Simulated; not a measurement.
# BiSb2O2: balancing the decomposition

Theory: DFT PBE, scalar-relativistic, plane waves, PAW. All cells share a 420 eV cutoff and Γ-centred k meshes spaced at most about 0.3 Å⁻¹ (about 0.25 or finer for metals, 2π included). No spin polarisation.

The zero of energy is the elements' standard structures at the same level (O₂ as a molecule); no fitted shifts are applied.

These are static total energies at zero pressure. No dispersion correction is applied, so the spacing and binding between layers, chains or molecules are poorly described (Sb2O3 Pccn). Spin–orbit coupling, which can matter for Bi and Sb, is left out. In BiSb2O2 P-3m1 an odd number of electrons in the primitive cell allows no gap without spin; a larger cell or a magnetic state could open one.

A trial structure of BiSb2O2 (reached from: Tm2SO2 type (P-3m1); relaxed: space group P-3m1 (No. 164), a = 3.821 Å, c = 8.295 Å) has a formation energy of -0.467 eV/atom. At its composition the lowest mixture among the elements and 16 reference phases computed alike (others may be missing) consists of these:

| phase | source | ΔE_f (eV/atom) |
| --- | --- | --- |
| Bi (solid) | element | -0.002 |
| BiSb (R3m) | Materials Project | -0.008 |
| Sb2O3 (Pccn) | Materials Project | -1.283 |

The lowest database cell of Bi (-0.002) lies slightly below the reference, hence the non-zero entry.

Question: Write the balanced decomposition and find its energy per atom, per formula unit and per mole of formula units.

Answer: Balancing Bi, Sb and O gives 3 BiSb2O2 → Bi + 2 BiSb + 2 Sb2O3. The left side holds 15 atoms, and the products take 1/15 (Bi), 4/15 (BiSb) and 10/15 (Sb2O3) of them. The mixture therefore lies at 1/15 × (-0.002) + 4/15 × (-0.008) + 10/15 × (-1.283) = -0.858 eV/atom. The reaction energy is -0.858 − (-0.467) = -0.391 eV/atom. Times 5 atoms that is -1.955 eV per BiSb2O2, and times 96.485 it is -189 kJ per mole of BiSb2O2. Decomposition is downhill, so the trial structure is unstable against this mixture.
